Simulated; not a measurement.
MgSe (zinc blende, F-43m) at seven volumes, PBE in a plane-wave PAW code, scaled uniformly. One row is withheld.

```csv
V (Å³/atom),P (GPa),gap on the k-mesh (eV)
24.510,?,?
25.318,3.16,2.81
26.126,1.46,2.67
26.934,0.00,2.54
27.742,-1.25,2.42
28.550,-2.32,2.30
29.358,-3.24,2.19
```

**Question.** Fit the shown pressures and predict the withheld one.

**Answer.** P = (3/2)B₀(x^(7/2) − x^(5/2))[1 + (3/4)(B′ − 4)(x − 1)] with x = (V₀/V)^(2/3). Least squares on the six rows gives V₀ = 26.934 Å³/atom, B₀ = 44.9 GPa, B′ = 4.14. At V = 24.510, x = 1.0649 and P = 5.15 GPa. The run itself gave 5.15 GPa.

**Question.** Do the same for the gap.

**Answer.** A parabola in y = ln(V/V₀) gives E_g = 2.54 + (-4.2)y + (2)y² eV; at y = -0.0943 that is 2.96 eV. The run gave 2.96 eV.

A made-up cell: these elements were put on the sites of a structure type; the Crystallography Open Database copy checked does not list it. COD files the formula under space group No. 225, so this cell is another polymorph or a model. Whether it is the stable phase at ambient conditions was not checked. Symmetry was held in the PBE relaxation; phonons on a q-mesh show no instability. Spin–orbit coupling is left out wherever it is not named.

Potentials: the later of the program's two PAW sets.
